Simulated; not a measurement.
Q: Each is relaxed and computed with an electronic-structure code at the r²SCAN level (PAW). Which is the only one with a gap?
A. BAs, P4_2/mmc (B on 2d, As on 2f)
B. NbB2, P6/mmm (Nb on 1a, B on 2d)
C. B6As, R-3m (B on 18h, B on 18h, As on 6c)
D. KCd4As3, R-3m (Pearson symbol hR8)

A: C, B6As, R-3m (B on 18h, B on 18h, As on 6c). B6As: gap 2.88 eV (indirect); BAs: metal; KCd4As3: metal; NbB2: metal. Constructed cells (a structure type filled with these elements, in neither database checked): BAs, P4_2/mmc (B on 2d, As on 2f). Not the usual ambient phase: BAs, P4_2/mmc (B on 2d, As on 2f). Standing as an ambient phase not checked: B6As, R-3m (B on 18h, B on 18h, As on 6c); KCd4As3, R-3m (Pearson symbol hR8); NbB2, P6/mmm (Nb on 1a, B on 2d). All cells were relaxed under the symmetry of their starts (and spin orders); stability against distortions was not tested throughout. Rows with no word on spin ran without spin polarisation. Scalar-relativistic: spin–orbit coupling is off unless named, which matters more the heavier the elements.

Potentials: the later of the program's two PAW sets.
